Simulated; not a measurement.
Polymorphs of Mo2N, each relaxed with r²SCAN in a plane-wave PAW code:

A: R-3m
a = 2.8793 Å, b = 2.8793 Å, c = 14.9852 Å, α = 90.00°, β = 90.00°, γ = 120.00°

```csv
atom,site,symmetry,x,y,z
Mo,6c,3m,0.0000,0.0000,0.2428
N,3a,-3m,0.0000,0.0000,0.0000
```

B: anti-anatase (I4_1/amd)
a = b = 4.254 Å, c = 7.928 Å, α = β = γ = 90.00°

```csv
atom,site,symmetry,x,y,z
Mo,8e,2mm.,0.0000,0.0000,0.2364
N,4b,-4m2,0.0000,0.0000,0.5000
```

Q: Put the candidates in order of energy per atom at 0 K, lowest first, for r²SCAN.

A: B (+0 meV/atom), A (+16 meV/atom)

Standing as an ambient phase not checked: A; B. All cells were relaxed under the symmetry of their starts (and spin orders); stability against distortions was not tested throughout. Rows with no word on spin ran without spin polarisation. Spin–orbit coupling is left out wherever it is not named.

Energies hold the estimated change up to a 700 eV cutoff; steps of a few meV lie near the error of the meshes.

Potentials: the later of the program's two PAW sets.
